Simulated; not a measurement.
Clean, relaxed (010) surface of TiAl₂, space group Cmmm (No. 65) (top face towards +c; atoms held fixed, by place in the list: 1, 2, 3, 4):

```
CELL_PARAMETERS angstrom
3.93327 0.00000 0.00000
0.00000 4.00775 0.00000
0.00000 0.00000 23.07474
ATOMIC_POSITIONS crystal
Al 0.50000 0.00000 0.36837
Al 0.00000 0.50000 0.36837
Ti 0.00000 0.00000 0.45052
Al 0.50000 0.50000 0.45941
Al 0.00000 0.50000 0.54248
Ti 0.50000 0.00000 0.54972
Al 0.00000 0.00000 0.63424
Al 0.50000 0.50000 0.63443
```

These are results of an electronic-structure code, DFT PBE, scalar-relativistic, plane waves, PAW, not measurements. Plane waves to 420 eV, a k mesh through Γ of 7×7×1 on the computed 8-atom cell and Gaussian smearing (0.10 eV); no spin polarisation. A dipole correction removes the field between periodic images along c.

CO is adsorbed on the top face, one adsorbate per 15.8 Å², and relaxed from 3 starting sites (fractions of a and b). E_ads counts from the clean slab and the free adsorbate (spin-polarised where it has unpaired electrons); negative means bound. Heights count from the highest slab atom after relaxation. Δφ is the top face's. Δp counts per cell along +c. Bonded neighbours lie within 1.25 times the sum of covalent radii (1.35 for H) and, on that scale, within 12 % of the closest. With the adsorbate the cell is lengthened along c to keep the vacuum.

```json
{"start": "top (Al) at (0.50, 0.50)", "ends at": "(0.50, 0.50), 1 bonded neighbour (Al)", "E_ads (eV)": "-0.54", "height (Å)": "1.98", "shortest contact": "C–Al 1.98 Å", "Δφ (eV)": "+0.18", "Δp (e·Å)": "-0.021", "whole?": "yes"}
{"start": "bridge (Al-Al) at (0.25, 0.75)", "ends at": "(0.00, 0.00), 1 bonded neighbour (Al)", "E_ads (eV)": "-0.65", "height (Å)": "1.99", "shortest contact": "C–Al 1.99 Å", "Δφ (eV)": "+0.19", "Δp (e·Å)": "-0.010", "whole?": "yes"}
{"start": "hollow (over Ti) at (0.50, 0.00)", "ends at": "(0.50, 0.00), 0 bonded neighbours", "E_ads (eV)": "-0.14", "height (Å)": "2.11", "shortest contact": "C–Al 2.89 Å", "Δφ (eV)": "+1.11", "Δp (e·Å)": "-0.084", "whole?": "yes"}
```

Among the sites tried, the lowest end comes from the bridge (Al-Al) at (0.25, 0.75) start; other sites may lie lower.

Each end is the local minimum or symmetric point that its start leads to. The slab is only 6.1 Å thick, so the energies aren't converged with thickness.

For at least one of the starts the bottom face's work function also shifts by over 0.1 eV: the slab is too thin to screen the adsorbate, so the work functions aren't converged with thickness.

Wall time of the runs, where recorded: PBE relaxation (5 runs, 2 to 10 atoms), 13 s to 3.1 min each on 1 to 2 threads; PBE cell relaxation (6 atoms), 4.3 min on one thread. They ran on various AMD EPYC and Intel Xeon processors (where recorded). Launch command of the longest: `dft run input.yaml --threads 1 --pin off --max-ram 2560MiB --backend cpu --events-out ev --progress --plain --runs-dir out`. Each time covers all that its run computed. Some hosts were shared, and the program was a development build.
